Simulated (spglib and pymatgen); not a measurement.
# TaSe₂: one structure

An unreduced description of a crystal follows.

```
TaSe2
1.0
   -5.26477     3.03962     6.59960
    3.50985     0.00000     0.00000
    0.00000     0.00000    -6.59960
Se Ta
2 1
Cartesian
 -1.40337   2.20610   1.17592
  2.10649   0.17967  -2.16863
  0.35158   1.19287  -3.79622
```

Question: Determine the space group and list the independent atoms.

Answer: Trigonal, point group -3m, Pearson symbol hP3, CdI2 type structure; the primitive cell holds 3 atoms. Sites, in one of the equivalent choices of origin:

Space group P-3m1 (No. 164); a = b = 3.510 Å, c = 6.600 Å, α = β = 90.00°, γ = 120.00°

| atom | site | symmetry | x | y | z |
|---|---|---|---|---|---|
| Ta | 1a | -3m. | 0.0000 | 0.0000 | 0.0000 |
| Se | 2d | 3m. | 0.3333 | 0.6667 | 0.2466 |

Coordinates from mp-11324 of the Materials Project (computed, not measured). (spglib and pymatgen; tolerance 0.01 Å.)
